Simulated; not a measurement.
HfCo7:
```yaml
crystal:
  lattice:
    - [5.05479, 0.00000, 0.00000]
    - [0.00000, 5.05479, 0.00000]
    - [0.00000, 0.00000, 3.50234]
  atoms:
    - { symbol: Hf, position: [0.50000, 0.50000, 0.50000] }
    - { symbol: Co, position: [0.00000, 0.00000, 0.50000] }
    - { symbol: Co, position: [0.23001, 0.23001, 0.00000] }
    - { symbol: Co, position: [0.76999, 0.76999, 0.00000] }
    - { symbol: Co, position: [0.76999, 0.23001, 0.00000] }
    - { symbol: Co, position: [0.23001, 0.76999, 0.00000] }
    - { symbol: Co, position: [0.00000, 0.50000, 0.50000] }
    - { symbol: Co, position: [0.50000, 0.00000, 0.50000] }
```

Relaxed with r²SCAN. Special points in fractions of this cell's reciprocal vectors: Γ (0.000, 0.000, 0.000); X (0.000, 0.500, 0.000); M (0.500, 0.500, 0.000); Z (0.000, 0.000, 0.500); R (0.000, 0.500, 0.500); A (0.500, 0.500, 0.500).

List the band energies nearest the Fermi level at these points for plane-wave PAW r²SCAN without spin polarisation.

In eV from the Fermi level; about four levels below and three above (degenerate sets whole), none deeper than 8.9 eV; points with the same levels are listed once.

```
k                          below           above
-  -----------------------------  --------------
Γ        -0.63 -0.42 -0.41 -0.18  0.08 0.08 0.36
X        -0.56 -0.42 -0.38 -0.33  0.04 0.09 0.30
M        -0.29 -0.22 -0.06 -0.06  0.61 0.67 2.14
Z  -0.37 -0.37 -0.31 -0.14 -0.05  0.13 0.31 0.43
R        -1.14 -0.98 -0.79 -0.09  0.05 0.13 0.17
A        -0.63 -0.63 -0.53 -0.50  0.07 0.28 0.28
```

Space group P4/mmm. The first step of the workflow began from a Materials Project structure, measured or hypothetical; the Crystallography Open Database copy checked does not list it. Whether it is the stable phase at ambient conditions was not checked. The r²SCAN relaxation kept the symmetry of its start; its stability against distortions is not shown here. No spin polarisation was allowed, though so cobalt-rich a compound is expected to be ferromagnetic: these are the levels of a non-magnetic state, and exchange splitting would move the Co 3d bands near the Fermi level. Its formation energy is positive at this level; the missing magnetism may be part of the reason, or the cell may be metastable or incomplete. Spin–orbit coupling is left out wherever it is not named.

Potentials: the later of the program's two PAW sets.
